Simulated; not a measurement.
Electron–phonon coupling and T_c of ScZn — the program, plane waves and PAW

Space group Pm-3m (No. 221), 2 atoms in the cell of the first input below: a = 3.352 Å, b = 3.352 Å, c = 3.352 Å, α = 90.00°, β = 90.00°, γ = 90.00°.

The cell was built from a prototype of a structure type listed for this compound, relaxed without spin–orbit coupling to zero pressure (pressure 0.0 GPa with this functional, without spin–orbit coupling). Functional: PBE.

Input:

```yaml
crystal:
  lattice:
    - [3.3523017383, 0.0, 0.0]
    - [0.0, 3.3523017383, 0.0]
    - [0.0, 0.0, 3.3523017383]
  atoms:
    - { symbol: Sc, position: [0.0, 0.0, 0.0] }
    - { symbol: Zn, position: [0.5, 0.5, 0.5] }
basis:
  ecutwfc: 420
  ecutrho_ratio: 4
kpoints:
  mp_grid: { grid: [10, 10, 10] }
hamiltonian:
  xc: pbe
scf:
  occupations: { method: methfessel_paxton, width: 0.2 }
output: {}
phonons:
  supercell: [2, 2, 2]
  qpath:
    path:
      - [[0.0, 0.0, 0.0], [0.0, 0.5, 0.0], [0.5, 0.5, 0.0], [0.0, 0.0, 0.0], [0.5, 0.5, 0.5], [0.0, 0.5, 0.0]]
      - [[0.5, 0.5, 0.5], [0.5, 0.5, 0.0]]
    npoints: 6
  electrical_resistivity: { mesh: [20, 20, 20], temperatures: [50, 100, 200, 300, 500] }
  superconductivity: { mesh: [20, 20, 20], eliashberg_equations: false }
```

```bash
dft run input.yaml --threads 8 --pin off --max-ram 15360MiB --backend cpu --events-out ev --progress --plain --runs-dir out
```

Time: 34 s on 8 threads of Arm Neoverse V2, with other jobs on the host, peak memory 2.2 GiB.

On the finest mesh λ = 0.3317, ω_log = 15.362 meV, N(E_F) = 0.941 states per eV, spin and cell. λ by mesh: 20×20×20 0.332, 10×10×10 0.342, 5×5×5 0.367.

**Question.** What T_c does McMillan's formula in the Allen–Dynes form give for μ* = 0.10?

**Answer.** T_c = (ω_log/1.2) exp[−1.04(1+λ)/(λ − μ*(1+0.62λ))] = (178.27 K/1.2) × exp(−1.3850/0.2111) = 0.21 K. λ still moved by 3 % between the two finest meshes, so T_c isn't settled to the digits shown. By mesh, finest first, the same formula gives 0.21, 0.27, 0.44 K.

| μ* | McMillan (K) | Allen–Dynes with strong-coupling factors (K) |
| --- | --- | --- |
| 0.08 | 0.41 | 0.42 |
| 0.10 | 0.21 | 0.21 |
| 0.12 | 0.09 | 0.09 |
| 0.13 | 0.05 | 0.05 |
| 0.14 | 0.03 | 0.03 |
| 0.16 | 0.01 | 0.01 |
| 0.20 | 0.00 | 0.00 |

Caveats: small supercell, couplings not converged in it; with so small a supercell and a typed μ*, T_c can miss a measured one by a factor of two or more; λ is not converged in the mesh, and T_c depends on it steeply.
